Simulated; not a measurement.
Crystals of one structure type (rock salt) and one family of elements, relaxed and computed with plane-wave PAW PBEsol.

```json
[
 {"crystal": "GaSb", "K_Hill (GPa)": "64.8", "G_Hill (GPa)": "18.3"},
 {"crystal": "AlAs", "K_Hill (GPa)": "89.2", "G_Hill (GPa)": "?"},
 {"crystal": "GaP", "K_Hill (GPa)": "99.7", "G_Hill (GPa)": "35.9"},
 {"crystal": "BP", "K_Hill (GPa)": "171", "G_Hill (GPa)": "57.1"}
]
```

Q: Fit a straight line to ln G against ln K and predict the withheld value.

A: Least squares on the 3 shown rows: ln G = 1.16 × ln K + (-1.870), with a scatter of 8 %. For AlAs this gives 28.2. The run itself gave 38.2, outside the scatter: the line misses something about this case.

Typed or built starts, not in the databases checked: GaSb, rock salt; GaP, rock salt; BP, rock salt. Not the usual ambient phase: GaSb, rock salt; AlAs, rock salt; GaP, rock salt; BP, rock salt. All cells were relaxed under the symmetry of their starts (and spin orders); stability against distortions was not tested throughout. Spin–orbit coupling is left out wherever it is not named.

Potentials: the earlier of the program's two PAW sets. The files were generated under PBE; for other functionals the program regenerates the frozen cores, and for LDA and PBEsol the local potential too.
